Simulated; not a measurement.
YB:
```xyz
4
Lattice="3.2917 0.0000 0.0000 -1.6459 2.8507 0.0000 0.0000 0.0000 34.0000" Properties=species:S:1:pos:R:3 pbc="T T F"
B      0.0000     1.9005    17.0000
B      1.6459     0.9502    17.0000
Y      0.0000     0.0000    18.8790
Y      0.0000     0.0000    15.1210
```
Free-standing layer in the xy plane with vacuum along z and no interaction between images.

Relaxed with PBE.

Question: All from plane-wave PAW PBE, unless another level is named. Give the electronic character.

Answer: metallic.

Question: And the gap with spin–orbit coupling?

Answer: none.

Question: What about the work function?

Answer: 3.74 eV.

Space group P6/mmm (hexagonal MBene M2B2-type). The layer was typed in or built on a layer type; whether it exists free-standing was not checked. The cell was relaxed with PBE under the symmetry of its start; whether a distortion lowers the energy is not shown. No spin polarisation was allowed. Spin–orbit coupling is left out wherever it is not named.

Potentials: the later of the program's two PAW sets.
